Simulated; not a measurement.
## How far is this BaBr3 from the hull?

Method: DFT PBE, scalar-relativistic, plane waves, PAW. Settings: cutoff 420 eV, Γ-centred meshes spaced at most about 0.3 Å⁻¹, and about 0.25 Å⁻¹ or finer for metals (2π included), Gaussian smearing. No spin polarisation.

Formation energies are uncorrected and refer to the elements' standard structures at the same level. The references include crystalline Br.

These are static total energies at zero pressure. In BaBr3 Im-3m an odd number of electrons in the primitive cell allows no gap without spin; a larger cell or a magnetic state could open one. A magnetic state wasn't ruled out in cells without spin, among them BaBr3 Im-3m. The reference form of Br is held partly by dispersion forces, which this level lacks.

The competitors are the elements and 1 reference phase of this chemical system (from databases or known types: BaBr2), relaxed at the same level; other known phases may be missing.

The candidate was reached from: random cell.

```yaml
crystal:
  lattice:
    - [-3.35424, 3.35424, 3.35424]
    - [3.35424, -3.35424, 3.35424]
    - [3.35424, 3.35424, -3.35424]
  atoms:
    - { symbol: Ba, position: [0.00000, 0.00000, 0.00000] }
    - { symbol: Br, position: [0.00000, 0.50000, 0.50000] }
    - { symbol: Br, position: [0.50000, 0.00000, 0.50000] }
    - { symbol: Br, position: [0.50000, 0.50000, 0.00000] }
```

The lowest competing mixture at this composition:

| phase | space group | source | share of atoms | ΔE_f (eV/atom) |
| --- | --- | --- | --- | --- |
| Br | - | element | 0.2500 | 0.000 |
| BaBr2 | Pnma (No. 62) | Materials Project | 0.7500 | -2.246 |

Q: What are the hull's energy here, the candidate's formation energy and its margin?

A: The hull lies at -1.684 eV/atom, the weighted sum of the last column. The candidate has -1.355 eV/atom, which is 0.33 eV/atom above it. The candidate matches no cell in the subsets of the Crystallography Open Database and the Materials Project at hand. A phase this far over the hull is unlikely to be made.
